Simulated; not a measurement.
A starting guess for La:

```
CELL_PARAMETERS angstrom
      3.77000     0.00000     0.00000
     -1.88500     3.26492     0.00000
      0.00000     0.00000    12.13000
ATOMIC_POSITIONS crystal
  La 0.00000 0.00000 0.00000
  La 0.00000 0.00000 0.50000
  La 0.33333 0.66667 0.25000
  La 0.66667 0.33333 0.75000
```

What pressure does LDA in a plane-wave PAW code find here?

-3.4 GPa.

Cell and atoms are relaxed under the start's symmetry. What changes?

The volume shrinks by 13.5 % and the energy changes by -58 meV/atom; space group P6_3/mmc. Structure at the end of this first relaxation, on a coarse k-mesh:
```
CELL_PARAMETERS angstrom
      3.60170     0.00000     0.00000
     -1.80085     3.11916     0.00000
      0.00000     0.00000    11.49583
ATOMIC_POSITIONS crystal
  La 0.00000 0.00000 0.00000
  La 0.00000 0.00000 0.50000
  La 0.33333 0.66667 0.25000
  La 0.66667 0.33333 0.75000
```

Symmetry was held in the LDA relaxation. Spin–orbit coupling is left out wherever it is not named.

Potentials: the later of the program's two PAW sets.
